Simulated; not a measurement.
**NaCaLaS₃O₁₂: Quadrupolar parameters**

The cell is a computed structure from the Materials Project (it need not be an observed phase), taken as it stands.

Space group R3c:H (No. 161); a = 9.3486, c = 25.0076 Å, γ = 120.00°.

| site | Wyckoff | site symmetry | x | y | z |
| --- | --- | --- | --- | --- | --- |
| Na | 6a | 3. | 0.0000 | 0.0000 | 0.4958 |
| Ca | 6a | 3. | 0.0000 | 0.0000 | 0.3498 |
| La | 6a | 3. | 0.0000 | 0.0000 | 0.6495 |
| S | 18b | 1 | 0.6606 | 0.6276 | 0.5842 |
| O13 | 18b | 1 | 0.9794 | 0.1960 | 0.2986 |
| O19 | 18b | 1 | 0.0157 | 0.7994 | 0.7018 |
| O25 | 18b | 1 | 0.1790 | 0.2007 | 0.4125 |
| O31 | 18b | 1 | 0.8119 | 0.7956 | 0.5878 |

One atom of each set is listed; the run and its k-mesh use a cell of 36 atoms with edges of 9.93, 9.93, 9.93 Å.

The numbers come from a DFT calculation (r2SCAN, plane waves and PAW, scalar-relativistic, 500 eV cutoff, Γ-centred 3×3×3 k-points, Fermi–Dirac smearing 0.02 eV).

Conventions: |V_zz| ≥ |V_yy| ≥ |V_xx|, η = (V_xx − V_yy)/V_zz, C_Q = eQV_zz/h. ν_Q = 3|C_Q|/[2I(2I − 1)].

²³Na: I = 3/2, Q = 104.0 mb; ⁴³Ca: I = 7/2, Q = -40.80 mb; ¹³⁹La: I = 7/2, Q = 206.0 mb; 33S: I = 3/2, Q = -69.40 mb; O-17: I = 5/2, Q = -25.58 mb. Nuclear quadrupole moments: year-2017 set (Pyykkö).

```json
{"site": "Na", "atoms": "2", "first shell": "6 O at 2.74–2.95 Å", "C_Q (MHz)": "-0.944", "η": "0.00", "ν_Q (MHz)": "0.472"}
{"site": "Ca", "atoms": "2", "first shell": "6 O at 2.32–2.38 Å", "C_Q (MHz)": "0.442", "η": "0.00", "ν_Q (MHz)": "0.032"}
{"site": "La", "atoms": "2", "first shell": "6 O at 2.35–2.40 Å", "C_Q (MHz)": "-10.6", "η": "0.00", "ν_Q (MHz)": "0.756"}
{"site": "S", "atoms": "6", "first shell": "4 O at 1.47–1.50 Å", "C_Q (MHz)": "2.24", "η": "0.74", "ν_Q (MHz)": "1.12"}
{"site": "O13", "atoms": "6", "first shell": "1 S at 1.47 Å; also 1 Ca at 2.32 Å", "C_Q (MHz)": "-8.63", "η": "0.07", "ν_Q (MHz)": "1.29"}
{"site": "O19", "atoms": "6", "first shell": "1 S at 1.49 Å; also 1 La at 2.35 Å", "C_Q (MHz)": "-8.61", "η": "0.01", "ν_Q (MHz)": "1.29"}
{"site": "O25", "atoms": "6", "first shell": "1 S at 1.48 Å; also 1 Ca at 2.38 Å, 1 Na at 2.74 Å", "C_Q (MHz)": "-8.70", "η": "0.11", "ν_Q (MHz)": "1.31"}
{"site": "O31", "atoms": "6", "first shell": "1 S at 1.50 Å; also 1 La at 2.40 Å, 1 Na at 2.95 Å", "C_Q (MHz)": "-8.74", "η": "0.09", "ν_Q (MHz)": "1.31"}
```

An axis of threefold or higher order runs through Na, Ca and La, so V_zz lies along it and η is zero. At O13, O19, O25 and O31 V_zz points along its bond to S (within 2°) in each case.

The largest force is 0.6 eV/Å, so the atoms aren't at the calculated equilibrium and relaxing them would move these values. Without spin–orbit coupling (the program notes it for La) the gradients can shift by some per cent, and by up to a factor of two, as the program warns.

Time and hardware: the run behind this (36 atoms in its input) took 8.1 min (wall time) on one thread of Arm Neoverse N1. Launch command: `dft run input.yaml --threads 1 --pin off --max-ram 2560MiB --backend cpu --events-out ev --progress --plain --runs-dir out`. The host was shared with other jobs. The program was a development build.
